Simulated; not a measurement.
One crystal and one scan (frozen-phonon scan) at two levels, r2SCAN (plane waves to 500 eV, PAW, scalar-relativistic) and PBEsol (plane waves to 420 eV, PAW, scalar-relativistic), each from its own relaxed cell and on its own mesh. The cell shown is that of r2SCAN.

hypothetical BiB (zinc blende)

```yaml
crystal:
  lattice:
    - [0.00000, 2.74524, 2.74524]
    - [2.74524, 0.00000, 2.74524]
    - [2.74524, 2.74524, 0.00000]
  atoms:
    - { symbol: Bi, position: [0.75000, 0.75000, 0.75000] }
    - { symbol: B, position: [0.00000, 0.00000, 0.00000] }
```

The atoms are displaced by Q × the pattern below (from a DFPT mode at Γ, largest move 1; Q in Å), at fixed cell. It is one choice among 3 degenerate patterns.

```
atom      x      y       z
----  -----  -----  ------
Bi1   0.000  0.000  -0.052
B2    0.000  0.000   1.000
```

BiB was placed on the zincblende prototype; in this space group it isn't among the measured cells at hand, so it is a hypothetical phase, unless it forms under other conditions. BiB was relaxed with its symmetry unable to fall. Spin-orbit coupling is left out, though Bi is heavy. Percentages come from the unrounded values. Both scans cover Q from -0.100 to 0.100 Å.

Results of r2SCAN:

```
Item                                                                                                                                               Value
----------------------------------------------------------------------------------------  --------------------------------------------------------------
Lattice constant a (Å)                                                                                                                             5.490
Energy at Q = 0.100 Å (meV/cell)                                                                                                                    58.7
Harmonic wavenumber from the curvature (finite differences) (cm⁻¹ (negative: imaginary))                                                             533
Space group of the distorted cell                                                                                      Imm2 (No. 44), lowered from F-43m
Symmetry of the curve                                                                                                      even: the same for both signs
Shape of the curve                                                                        a single well with its minimum at or next to zero displacement
```

Problem. Estimate the PBEsol values.

Solution. 
```
quantity                                                                                  PBEsol  r2SCAN − PBEsol
----------------------------------------------------------------------------------------  ------  ---------------
Lattice constant a (Å)                                                                     5.456  +0.034 (+0.6 %)
Energy at Q = 0.100 Å (meV/cell)                                                            58.0    +0.7 (+1.1 %)
Harmonic wavenumber from the curvature (finite differences) (cm⁻¹ (negative: imaginary))     530      +3 (+0.5 %)
```

r2SCAN gives the higher value for: lattice constant a. They agree on: energy at Q = 0.100 Å (within 1.5 %); harmonic wavenumber from the curvature (within 1.5 %). Both give the same space group of the distorted cell: Imm2 (No. 44), lowered from F-43m. Neither level is exact: the differences show how much the result hangs on the functional.

(For displaced atoms, the force is minus the slope of the energy, and its curvature is a force constant, which sets phonon frequencies.)
